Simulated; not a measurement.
How the vibrations of TiAl change with volume

The calculation used an electronic-structure code, DFT LDA, scalar-relativistic, plane waves, PAW. Settings: 420 eV plane-wave cutoff, Γ-centred 14×14×10 mesh, Fermi-Dirac smearing of 0.15 eV. No spin polarisation. Phonons by linear response, acoustic sum rule imposed.

Equilibrium structure at this level:
```
Ti Al
1.0
     2.76656    0.00000    0.00000
     0.00000    2.76656    0.00000
     0.00000    0.00000    4.00616
Ti Al
1 1
Direct
  0.00000 0.00000 0.00000
  0.50000 0.50000 0.50000
```

In a metal, frequencies depend on the k mesh and the smearing, soft modes most.

Cells at 0.98 and 1.02 times the equilibrium volume were relaxed in shape and atoms as far as symmetry leaves them free; γ = −d ln ν / d ln V, modes matched by rank.

(1) Give the optical frequencies at Γ (cm⁻¹) at the three volumes and the mode Grüneisen parameters.

(2) What pressures hold the two strained cells, and what bulk modulus follows?

Results:

(1)
| 0.98 V | V | 1.02 V | γ | degeneracy |
| --- | --- | --- | --- | --- |
| 280 | 272 | 264 | 1.45 | 2 |
| 331 | 318 | 306 | 1.91 | 1 |

(2) 2.65 GPa at 0.98 V and -2.40 GPa at 1.02 V, so B = −dP/d ln V ≈ 126 GPa.

Cost: 6 runs of about 3.6 core-minutes in all, on Intel Xeon Platinum 8259CL (Skylake/Cascade Lake) (shared hosts).